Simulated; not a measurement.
According to r²SCAN in a plane-wave PAW code, AlNi in the rock salt structure (Fm-3m) relaxes to a = 4.805 Å. Ni has 6 nearest neighbours from 2.40 Å (octahedral); Al has 6 nearest neighbours from 2.40 Å (octahedral). Its formation energy from the elements is 5.9 kJ/mol-atom, with no fitted shifts.

Electronic character: metallic (no gap). The magnetic state found is non-magnetic (starting moments vanished).

The bulk modulus is 1200 kbar. The relaxed-ion elastic constants in GPa are C11 = 249, C12 = 55.4, C44 = -33.1. Bader charges are Ni -1.60, Al +1.60 e.

The start of the workflow was typed in or built on a structure type; neither database checked (COD, Materials Project) lists it. It is not the phase usual at ambient conditions (space group No. 221). The r²SCAN relaxation kept the symmetry of its start. At this level the phase is mechanically unstable. The workflow began spin-polarised and lost its moments. As this level gives no gap, shear constants depend on the k-mesh and smearing (Fermi–Dirac, 0.1 eV here). The references are the lowest solids computed at this level, not always the standard phases.

Potentials: the earlier of the program's two PAW sets. The files were generated under PBE; for other functionals the program regenerates the frozen cores, and for LDA and PBEsol the local potential too.
